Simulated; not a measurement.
Ti (P6/mmm) was relaxed and computed twice (plane waves, PAW), once with PBE and once with PBE+D3(BJ).

```
                                                                              run 1                                                                          run 2
----  -----------------------------------------------------------------------------  -----------------------------------------------------------------------------
cell  a = 4.4951 Å, b = 4.4951 Å, c = 2.7856 Å, α = 90.00°, β = 90.00°, γ = 120.00°  a = 4.5806 Å, b = 4.5806 Å, c = 2.8311 Å, α = 90.00°, β = 90.00°, γ = 120.00°
```

### Question
Which run used which functional?

### Answer
Run 1 is PBE+D3(BJ), run 2 is PBE.

Not the usual ambient phase: Ti, P6/mmm (Ti on 1a, Ti on 2d). All cells were relaxed under the symmetry of their starts (and spin orders); stability against distortions was not tested throughout. Rows with no word on spin ran without spin polarisation.

Potentials: the later of the program's two PAW sets.

The program is a plane-wave DFT code.
